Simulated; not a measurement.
W2CCl2:
```xyz
5
Lattice="3.3668 0.0000 0.0000 -1.6834 2.9157 0.0000 0.0000 0.0000 37.0000" Properties=species:S:1:pos:R:3 pbc="T T F"
Cl     0.0000     1.9438    15.8033
W      1.6834     0.9719    17.5921
C      0.0000     0.0000    18.5000
W      0.0000     1.9438    19.4079
Cl     1.6834     0.9719    21.1967
```
Free-standing layer in the xy plane with vacuum along z and no interaction between images.

Relaxed with r²SCAN+D4. Special points in fractions of this cell's reciprocal vectors: Γ (0.000, 0.000, 0.000); M (0.500, 0.000, 0.000); K (0.333, 0.333, 0.000).

Q: List the band energies nearest the valence-band maximum at these points for r²SCAN+D4 (plane waves, PAW).

A: In eV from the valence-band maximum; about four levels below and three above (degenerate sets whole), none deeper than 8.9 eV; points with the same levels are listed once.

```json
[
 {"k": "Γ", "below": "-3.99 -3.99 -3.61 -3.61 -0.02", "above": "0.55 0.93 0.93"},
 {"k": "M", "below": "-4.68 -4.46 -1.04 -0.04", "above": "0.33 0.86 2.28"},
 {"k": "K", "below": "-4.65 -2.23 -2.05 -2.05", "above": "1.30 1.30 1.88"}
]
```

Space group P-3m1 (M2XT2 MXene (fcc sites)-type). The layer was typed in or built on a layer type; whether it exists free-standing was not checked. Symmetry was held in the r²SCAN+D4 relaxation; whether a distortion lowers the energy is not shown. The run is not spin-polarised. Scalar-relativistic: spin–orbit coupling is off unless named, which matters more the heavier the elements.

Potentials: the later of the program's two PAW sets.
